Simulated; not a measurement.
Nb₂OSSe:
```
Nb2OSSe
1.0
    4.05887     0.00000     0.00000
    0.00000     4.05887     0.00000
    0.00000     0.00000    33.00000
O Nb Se S
1 2 1 1
Cartesian
  0.00000   0.00000  15.84531
  2.02944   0.00000  16.41347
  0.00000   2.02944  16.41347
  2.02944   2.02944  18.20940
  2.02944   2.02944  14.79060
```
Free-standing layer in the xy plane with vacuum along z and no interaction between images.

Relaxed with PBE.

### Question
All from the unnamed program at the PBE level (PAW), unless another level is named. Give the electronic character.

### Answer
metallic.

### Question
And the gap with spin–orbit coupling?

### Answer
none.

### Question
Predict the work function.

### Answer
4.58 from the upper, 5.17 eV from the lower vacuum level.

Space group P4mm (V2Se2O-type). The layer was typed in or built on a layer type; whether it exists free-standing was not checked. The cell was relaxed with PBE under the symmetry of its start; its stability against distortions is not shown here. The workflow began spin-polarised and lost its moments. Scalar-relativistic: spin–orbit coupling is off unless named, which matters more the heavier the elements.

Potentials: the later of the program's two PAW sets.
